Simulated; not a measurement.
In DFT-PBE with PAW potentials, Ta$_{2}$Se in the tetragonal phase (P4/nmm; Ta on 2c, Ta on 2c, Se on 2c) relaxes to a = 3.389 Å, c = 10.672 Å. Its formation energy from the elements is -0.45 eV/atom, with no fitted shifts.

Electronic character: metallic (no gap).

The workflow started from a Materials Project entry (that database holds measured and hypothetical structures alike); the Crystallography Open Database files this formula in space group No. 129, but the cells were not matched. Its standing as an ambient phase is unchecked. Symmetry was held in the PBE relaxation; its stability against distortions is not shown here. No spin polarisation was allowed. A crystal of weakly bound layers computed without a dispersion correction: the cell and the soft elastic constants depend strongly on that. The references are the lowest solids computed at this level, not always the standard phases. Spin–orbit coupling is left out wherever it is not named.

Potentials: the later of the program's two PAW sets.
